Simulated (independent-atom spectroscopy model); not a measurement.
## X-ray reflectivity of ZrO₂ / SrTiO₃

Calculated: specular X-ray reflectivity by Parratt recursion with Névot-Croce roughness and Henke factors; no beam divergence or background; θ is the grazing angle of incidence, not 2θ. Photon energy 8047.8 eV; layers from the top.

| layer | density (g/cm³) | thickness (nm) | roughness of its top (nm) |
| --- | --- | --- | --- |
| ZrO₂ | 4.93 | 18.3 | 0.92 |
| SrTiO₃ | 5.12 | substrate | 0.17 |

(θ (°), log₁₀ R): (0.100, -0.01), (0.150, -0.02), (0.200, -0.03), (0.250, -0.05), (0.300, -0.14), (0.350, -0.99), (0.400, -1.34), (0.450, -1.76), (0.500, -2.05), (0.550, -2.21), (0.600, -2.43), (0.650, -2.72), (0.700, -2.93), (0.750, -3.03), (0.800, -3.18), (0.850, -3.42), (0.900, -3.67), (0.950, -3.77), (1.000, -3.84), (1.050, -4.03), (1.100, -4.32), (1.150, -4.52), (1.200, -4.53), (1.250, -4.61), (1.300, -4.87), (1.350, -5.26), (1.400, -5.35), (1.450, -5.26), (1.500, -5.37), (1.550, -5.77), (1.600, -6.34), (1.650, -6.12), (1.700, -5.95), (1.750, -6.13), (1.800, -6.78), (1.850, -7.71), (1.900, -6.72), (1.950, -6.57), (2.000, -6.83), (2.050, -7.63), (2.100, -7.68), (2.150, -7.14), (2.200, -7.09), (2.250, -7.35), (2.300, -7.72), (2.350, -7.63), (2.400, -7.46), (2.450, -7.49), (2.500, -7.65), (2.550, -7.77), (2.600, -7.75), (2.650, -7.72), (2.700, -7.77), (2.750, -7.86), (2.800, -7.91), (2.850, -7.92), (2.900, -7.94), (2.950, -7.98), (3.000, -8.04), (3.050, -8.07)

The reflectivity stays below one half from 0.35° on. Away from its ends the grid shows 6 minima deeper than 0.02 in log₁₀ R, and log₁₀ R is -8.1 at 3.05°.
